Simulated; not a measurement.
A starting guess for TePd:

```
CELL_PARAMETERS angstrom
      1.71834    -5.22494     0.00000
      1.71834     5.22494     0.00000
      0.00000     0.00000     4.31267
ATOMIC_POSITIONS crystal
  Te 0.63900 0.36100 0.25000
  Pd 0.91800 0.08200 0.25000
  Te 0.36100 0.63900 0.75000
  Pd 0.08200 0.91800 0.75000
```

### Question
What pressure and largest force component does PBE in a plane-wave PAW code find here?

### Answer
9.7 GPa and 0.77 eV/Å.

### Question
Cell and atoms are relaxed under the start's symmetry. What changes?

### Answer
The volume grows by 8.2 % and the energy changes by -88 meV/atom; space group Cmcm. Structure at the end of this first relaxation, on a coarse k-mesh:
```
CELL_PARAMETERS angstrom
      1.91247    -5.32857     0.00000
      1.91247     5.32857     0.00000
      0.00000     0.00000     4.11296
ATOMIC_POSITIONS crystal
  Te 0.64143 0.35857 0.25000
  Pd 0.90050 0.09950 0.25000
  Te 0.35857 0.64143 0.75000
  Pd 0.09950 0.90050 0.75000
```

The start of the workflow was typed in or built on a structure type; neither database checked (COD, Materials Project) lists it. COD files the formula under space group No. 194. Whether it is the stable phase at ambient conditions was not checked. The PBE relaxation kept the symmetry of its start; its stability against distortions is not shown here. The run is not spin-polarised. Scalar-relativistic: spin–orbit coupling is off unless named, which matters more the heavier the elements.

Potentials: the later of the program's two PAW sets.
